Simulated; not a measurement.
# Notes on Be

```yaml
crystal:
  lattice:
    - [4.21712, -0.00690, 0.00401]
    - [-1.92361, 7.13124, 0.00342]
    - [-0.75556, -0.15201, 4.12408]
  atoms:
    - { symbol: Be, position: [0.73419, 0.36525, 0.18059] }
    - { symbol: Be, position: [0.24052, 0.62342, 0.78765] }
    - { symbol: Be, position: [0.03488, 0.00894, 0.99669] }
    - { symbol: Be, position: [0.91697, 0.11850, 0.47874] }
    - { symbol: Be, position: [0.11162, 0.87701, 0.51291] }
    - { symbol: Be, position: [0.83721, 0.40692, 0.67897] }
    - { symbol: Be, position: [0.13848, 0.58429, 0.29875] }
    - { symbol: Be, position: [0.15607, 0.31131, 0.04095] }
    - { symbol: Be, position: [0.84046, 0.66704, 0.96414] }
    - { symbol: Be, position: [0.52644, 0.13144, 0.82809] }
    - { symbol: Be, position: [0.45686, 0.87036, 0.13414] }
    - { symbol: Be, position: [0.42844, 0.11952, 0.34949] }
    - { symbol: Be, position: [0.58173, 0.86643, 0.67515] }
    - { symbol: Be, position: [0.30671, 0.37761, 0.56973] }
    - { symbol: Be, position: [0.69245, 0.64085, 0.42606] }
```

Level: PBEsol, no spin polarisation; 420 eV; 5×3×5 (shifted by 0.5, 0, 0 steps) mesh; methfessel-paxton occupations (width 0.1177 eV); the program, fixed geometry.

Q: Which atom feels the largest force, and which way?

A: The largest is on Be9: 2.04 eV/Å, components (-1.49, 1.07, -0.90). It makes 159° with the line to a nearest neighbour, Be7 at 1.92 Å, pointing away from it.

Q: What happens at the Fermi level?

A: It is a metal, with about 1.9 states/eV a cell as the mean within 0.25 eV of the Fermi level.

Q: Is the cell too large or too small?

A: The pressure is 0.5 GPa (compression positive), so with the atoms held at these fractions the cell is close to zero pressure; the forces are large, so a full relaxation may end otherwise. The principal stresses -3.4, 0.8, 4.0 GPa differ, so its shape would change too.

Origin: a known structure type with other elements, at an estimated volume, so it need not be a known compound. Caveats: the k mesh is coarse if the cell is a metal; atoms or cell far from equilibrium.

The run behind this (15 atoms in its input) took 23 s of wall time on one thread of Arm Neoverse V1. Launch command: `dft run input.yaml --threads 1 --pin off --max-ram 2560MiB --backend cpu --events-out ev --progress --plain --runs-dir out`. The host was shared, so the time is rough. The program was a development build.
